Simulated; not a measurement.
The relaxed structure here is a generated cell of TiCo: the first start was made by placing the elements on the sites of a structure type, and the end was not matched to a known phase here, so it may be hypothetical. Known forms of TiCo include space group No. 221.

A relaxed cell of TiCo (P-3m1 (No. 164)), relaxed on a k-mesh at least as fine as the one used below. The numbers are results of PBE (plane waves to 420 eV, PAW, scalar-relativistic), not measurements. Γ-centred k-mesh 5×10×6 on the run's cell (coarser than for final values), Fermi–Dirac smearing 0.05 eV.

```yaml
crystal:
  lattice:
    - [7.52469, 0.00000, 0.00000]
    - [-1.88117, 3.25828, 0.00000]
    - [0.00000, 0.00000, 5.25037]
  atoms:
    - { symbol: Ti, position: [0.33333, 0.33333, 0.32074] }
    - { symbol: Ti, position: [0.83333, 0.33333, 0.32074] }
    - { symbol: Ti, position: [0.16667, 0.66667, 0.67926] }
    - { symbol: Ti, position: [0.66667, 0.66667, 0.67926] }
    - { symbol: Co, position: [0.33333, 0.33333, 0.84201] }
    - { symbol: Co, position: [0.83333, 0.33333, 0.84201] }
    - { symbol: Co, position: [0.16667, 0.66667, 0.15799] }
    - { symbol: Co, position: [0.66667, 0.66667, 0.15799] }
```

The atoms are displaced along an unstable phonon of this cell by (Å):

| atom | ux | uy | uz |
|---|---|---|---|
| Ti1 | -0.075 | 0.130 | 0.000 |
| Ti2 | 0.075 | -0.130 | 0.000 |
| Ti3 | -0.075 | 0.130 | 0.000 |
| Ti4 | 0.075 | -0.130 | 0.000 |
| Co5 | -0.060 | 0.104 | 0.000 |
| Co6 | 0.060 | -0.104 | 0.000 |
| Co7 | -0.060 | 0.104 | 0.000 |
| Co8 | 0.060 | -0.104 | 0.000 |

### Question
What forces (eV/Å) and pressure result?

### Answer
```tsv
atom	Fx	Fy	Fz
Ti1	0.04	0.18	-0.02
Ti2	0.17	-0.06	-0.02
Ti3	-0.17	0.06	0.02
Ti4	-0.04	-0.18	0.02
Co5	-0.01	0.16	-0.02
Co6	0.13	-0.08	-0.02
Co7	-0.13	0.08	0.02
Co8	0.01	-0.16	0.02
```

Pressure -0.6 GPa.

The undisplaced cell is probably no minimum: from this displacement the run went on to Pmmn (No. 59), 0.41 eV/atom below it.

No spin polarisation in the result. A magnetic state may lie lower.
